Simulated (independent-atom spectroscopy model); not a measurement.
Simulated ion backscattering from a thin film (Rutherford cross sections with L'Ecuyer screening, mean atomic weights, no energy loss or resonances); ideal resolution, and atoms about as light as the ion give no peak. Conditions: 2.3 MeV ⁴He ions, scattering angle 165°.

Task: Which composition gives this spectrum?

```tsv
energy (keV)	relative intensity
1278	14.6
1758	17.5
2091	100.0
```

In this model the signal per atom, relative to the largest, is 0.0365 for the peak at 1278, 0.175 for the peak at 1758, 1.00 for the peak at 2091.

A. HoAl₃Ni₂
B. Ho₃AlNi₈
C. HoAl₄Ni
D. Ho₃Al₂Ni₆

Result: C. Assignments: 1278 Al, 1758 Ni, 2091 Ho. Intensity over signal per atom gives Al 14.6/0.0365 ≈ 400, Ni 17.5/0.175 ≈ 100, Ho 100.0/1.00 ≈ 100, in the ratio 4 : 1 : 1.
